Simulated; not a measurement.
W$_{2}$C:
```yaml
crystal:
  lattice:
    - [5.20094, 0.00000, 0.00000]
    - [-2.60047, 4.50414, 0.00000]
    - [0.00000, 0.00000, 4.73633]
  atoms:
    - { symbol: W, position: [0.66799, 0.66799, 0.24779] }
    - { symbol: W, position: [0.33201, 0.33201, 0.75221] }
    - { symbol: W, position: [0.33201, 0.00000, 0.24779] }
    - { symbol: W, position: [0.66799, 0.00000, 0.75221] }
    - { symbol: W, position: [0.00000, 0.33201, 0.24779] }
    - { symbol: W, position: [0.00000, 0.66799, 0.75221] }
    - { symbol: C, position: [0.00000, 0.00000, 0.00000] }
    - { symbol: C, position: [0.66667, 0.33333, 0.50000] }
    - { symbol: C, position: [0.33333, 0.66667, 0.50000] }
```

Relaxed with PBEsol. Special points in fractions of this cell's reciprocal vectors: Γ (0.000, 0.000, 0.000); M (0.500, 0.000, 0.000); K (0.333, 0.333, 0.000); A (0.000, 0.000, 0.500); L (0.500, 0.000, 0.500); H (0.333, 0.333, 0.500); H2 (0.333, 0.333, -0.500).

Q: List the band energies nearest the Fermi level at these points for plane-wave PAW PBEsol.

A: In eV from the Fermi level; about four levels below and three above (degenerate sets whole), none deeper than 8.9 eV; points with the same levels are listed once.

```csv
k,below,above
Γ,-1.21 -1.21 -0.63 -0.63,0.28 1.43 1.43
M,-2.67 -1.92 -0.30 -0.26,0.03 0.11 1.26
K,-3.46 -3.46 -2.65 -2.65 -2.18,0.12 0.12 0.19
A,-2.39 -2.39 -1.57 -0.18,0.55 0.55 1.34 1.34
L,-1.02 -0.86 -0.72 -0.58,0.09 0.45 1.67
H,-1.73 -1.73 -1.21 -1.21 -0.34,0.43 0.78 0.78
```

Space group P-31m. The first step of the workflow began from a Materials Project structure, measured or hypothetical; the Crystallography Open Database copy checked does not list it. Its standing as an ambient phase is unchecked. Symmetry was held in the PBEsol relaxation; of distortions, only those at the zone centre were tested. No spin polarisation was allowed. Spin–orbit coupling is left out wherever it is not named.

Potentials: the later of the program's two PAW sets.
